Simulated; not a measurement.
Ca2SiS4 and its competing phases

Method: DFT PBE, scalar-relativistic, plane waves, PAW. All cells share a 420 eV cutoff and Γ-centred k meshes spaced at most about 0.3 Å⁻¹ (2π included). No spin polarisation.

Energies over the elements count from the elements' standard structures at the same level, with no fitted energy shifts.

All energies are static (0 K, no zero-point motion). The reference form of S is held partly by dispersion forces, which this level lacks.

The competitors are the elements and 10 reference phases of this chemical system (from databases or known types, among them Ca2Si, Ca2SiS4, Ca3Si4, Ca5Si3, CaS, CaSi, CaSi2, CaSi3), relaxed at the same level; other known phases may be missing.

The candidate was reached from: ordered mixture with vacancies on the cation sites of zinc blende.

```
Ca Si S
1.0
     6.59909    0.00000    0.00000
     0.00000    6.59909    0.00000
     0.00000    0.00000    4.54405
Ca Si S
2 1 4
Direct
  0.50000 0.00000 0.00000
  0.00000 0.50000 0.00000
  0.00000 0.00000 0.50000
  0.78837 0.21163 0.30674
  0.21163 0.78837 0.30674
  0.21163 0.21163 0.69326
  0.78837 0.78837 0.69326
```

Question: Where does it stand against these competitors?

Answer: Not the lowest form: another structure of the same formula lies lower. Its formation energy is -1.379 eV/atom. The lowest competing phase at this composition is this:

```csv
phase,space group,source,share of atoms,ΔE_f (eV/atom)
Ca2SiS4,Pnma (No. 62),Materials Project,1.0000,-1.563
```

The candidate lies 184 meV/atom above this phase (183 meV/atom from unrounded values). The candidate matches no cell in the subsets of the Crystallography Open Database and the Materials Project at hand. Checks: imaginary modes on a 1×1×2 q mesh (to 88i cm⁻¹). So it is a saddle point, neither stable nor metastable.
